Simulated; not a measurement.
A distorted cell of YN (rock salt):

```
YN
1.0
    0.00000     4.90583     4.90583
    2.45292     0.00000     2.45292
    2.45292     2.45292     0.00000
Y N
2 2
Direct
  0.00000   0.00000   0.00000
  0.50000   0.00000   0.00000
  0.25000   0.52188   0.48587
  0.75000   0.47812   0.51413
```

All values below come from PBE (plane waves to 420 eV, PAW, scalar-relativistic). k mesh 6×12×12 (Γ-centred), Fermi-Dirac smearing 0.05 eV. Stress and pressure are positive under compression. The relaxation of YN began in P3_121 and ended in this group. YN is run without spin polarisation. YN was relaxed with its symmetry unable to fall.

Task: Predict the force on every atom, in eV/Å.

Result: 
```
atom      Fx      Fy      Fz
----  ------  ------  ------
Y1     0.000   0.000   0.000
Y2     0.000   0.000   0.000
N3    -0.130   0.239  -0.373
N4     0.130  -0.239   0.373
```

Task: What is the stress tensor (GPa)?

Result: 
```
   0.06     0.00    -0.11
   0.00     0.21     0.16
  -0.11     0.16     0.50
```
The pressure, a third of the trace, is 0.26 GPa.

(A displaced cell: forces are minus the slopes of the energy, force constants its curvatures, and phonons follow from these.)
